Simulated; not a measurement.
CsGeI$_{3}$ in space group R3m (No. 160; Cs on 3a, Ge on 3a, I on 9b) is relaxed with PBEsol (plane waves, PAW). What lattice parameters of the conventional cell result?

a = 8.246 Å, c = 10.183 Å.

Give the free coordinates with the occupied sites.

In one choice of origin and axes:

| atom | site | symmetry | x | y | z |
|---|---|---|---|---|---|
| Cs | 3a | 3m | 0.0000 | 0.0000 | 0.5948 |
| Ge | 3a | 3m | 0.0000 | 0.0000 | 0.1121 |
| I | 9b | .m | 0.3340 | 0.1670 | 0.2604 |

Is it a metal or does it have a gap at this level?

A gap of 0.40 eV.

The first step of the workflow began from a Materials Project structure, measured or hypothetical; the Crystallography Open Database files this formula in space group No. 160, but the cells were not matched. Its standing as an ambient phase is unchecked. Symmetry was held in the PBEsol relaxation; whether a distortion lowers the energy is not shown. Scalar-relativistic: spin–orbit coupling is off unless named, which matters more the heavier the elements.

Potentials: the later of the program's two PAW sets.
